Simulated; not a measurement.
AlN (P6_3mc), relaxed and computed with several functionals (plane waves, PAW).

```csv
functional,a (Å),c (Å),V (Å³/atom),gap (eV),ΔH_f (eV/atom),B₀ by P(V) fit (GPa),K_Hill (GPa),G_Hill (GPa),ε∞,ε0,"highest Γ mode, no LO–TO term (cm⁻¹)",electron conductivity mass (mₑ),Θ_D (K)
PBE,3.118,15.199,10.66,3.80,-1.35,193,193,120,4.62,8.71,844,0.55,921
r²SCAN,3.094,15.082,10.42,4.44,-1.61,210,211,133,4.25,8.06,885,0.53,964
LDA,3.075,14.985,10.23,3.75,-1.65,210,210,125,4.53,8.42,875,0.54,932
```

Not the usual ambient phase: AlN, P6_3mc (Pearson symbol hP12). All cells were relaxed under the symmetry of their starts (and spin orders); stability against distortions was not tested throughout.

Potentials: the later of the program's two PAW sets.

The program is a plane-wave DFT code.

Formation energies count from the lowest solids of the elements computed at the same level, not from gases.
